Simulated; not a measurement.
Crystals of one structure type (cubic perovskite) and one family of elements, relaxed and computed with plane-wave PAW HSE06.

| crystal | V (Å³/atom) | gap (eV) |
|---|---|---|
| CaTiO3 | 11.35 | 3.42 |
| SrTiO3 | 11.81 | 3.36 |
| BaTiO3 | 12.58 | 3.25 |
| SrZrO3 | 14.16 | ? |
| BaHfO3 | 14.55 | 5.18 |
| BaZrO3 | 14.73 | 4.72 |

Fit a straight line to E_g against V and predict the withheld value.

Least squares on the 5 shown rows: E_g = 0.526 × V + (-2.854), with a scatter of 0.33. For SrZrO3 this gives 4.59. The run itself gave 4.89, within the scatter. The line isn't an effect of volume alone: among the three titanates the gap falls as V grows, and the rise comes with the change from Ti to Zr or Hf.

The titanates ran on a 5×5×5 k-mesh, which can't hold both Γ and R, where the band edges of these cubic cells lie, so gaps read on it come out somewhat too wide.

Not the usual ambient phase: cubic BaTiO3 (tetragonal at ambient conditions), cubic CaTiO3 and cubic SrZrO3 (both orthorhombic). All cells were relaxed under the symmetry of their starts (and spin orders); stability against distortions was not tested throughout. Rows with no word on spin ran without spin polarisation. Scalar-relativistic: spin–orbit coupling is off unless named, which matters more the heavier the elements.

Potentials: the later of the program's two PAW sets.
